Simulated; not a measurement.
This run works on a generated trial structure, not on a known crystal.

Input and command of a plane-wave DFT calculation:

```yaml
crystal:
  lattice:
    - [4.5154473, 0.0, 0.0]
    - [0.0, 2.85576774, 0.0]
    - [0.0, 0.0, 6.2196175]
  atoms:
    - { symbol: Tm, position: [0.0, 0.91018644, 0.41283466] }
    - { symbol: Tm, position: [0.5, 0.08981356, 0.91283466] }
    - { symbol: O, position: [0.0, 0.72961813, 0.12148341] }
    - { symbol: O, position: [0.5, 0.27038187, 0.62148341] }
basis:
  ecutwfc: 690
kpoints:
  mp_grid: { grid: [4, 7, 3] }
hamiltonian:
  xc: pbe
  pseudopotentials:
    kind: paw
    paw: { Tm: "pseudopotentials/pbe/nc/lanthanide_3plus/Tm.nc.paw" }
scf:
  occupations: { method: gaussian, width: 0.2 }
  lower_state_search: "off"
output:
  forces: true
  stress: true
  eigenvalues: true
relax:
  adjacent_minimum: "off"
  f_tol: 0.08
  max_steps: 16
  cell: { stress_tol: 0.8 }
```

```bash
dft run input.yaml --threads 1 --pin off --max-ram 2816MiB --backend cpu --events-out ev --progress --plain --runs-dir out
```

Processor: Arm Neoverse V2, 1 thread, on a host shared with other jobs.

Estimate time, memory and problem size.

About 86 s, peak memory 0.35 GiB. It solves 21 bands at 24 k points (after reduction by symmetry) with about 3603 plane waves (on the last cell), in 80 SCF iterations over 12 ionic steps.

With its 4f electrons in the core of a norm-conserving potential, the lanthanide is trivalent by construction, without f bands, f moments or other valences.
